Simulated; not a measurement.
Cr:
```
Cr
1.0
   -1.40718     1.40718     1.40718
    1.40718    -1.40718     1.40718
    1.40718     1.40718    -1.40718
Cr
1
Direct
  0.00000   0.00000   0.00000
```

Relaxed with PBEsol. Special points in fractions of this cell's reciprocal vectors: Γ (0.000, 0.000, 0.000); H (0.500, -0.500, 0.500); N (0.000, 0.000, 0.500); P (0.250, 0.250, 0.250).

Q: List the band energies nearest the Fermi level at these points for plane-wave PAW PBEsol.

A: In eV from the Fermi level; about four levels below and three above (degenerate sets whole), none deeper than 8.9 eV; … stands for higher levels left out; points with the same levels are listed once.

```tsv
k	below	above
Γ	-8.06 -0.98 -0.98 -0.98	1.16 1.16 …
H	-4.61 -4.61	2.60 2.60 2.60
N	-4.68 -2.62	1.14 1.18 1.53
P	-2.46 -2.46 -2.46	1.59 1.59 …
```

Space group Im-3m (bcc (W type)). Symmetry was held in the PBEsol relaxation. The workflow began spin-polarised and lost its moments. Textbook magnetic order: a spin-density-wave antiferromagnet, which this one-atom cell cannot hold; the levels are those of non-magnetic Cr.

Potentials: the earlier of the program's two PAW sets. The files were generated under PBE; for other functionals the program regenerates the frozen cores, and for LDA and PBEsol the local potential too.
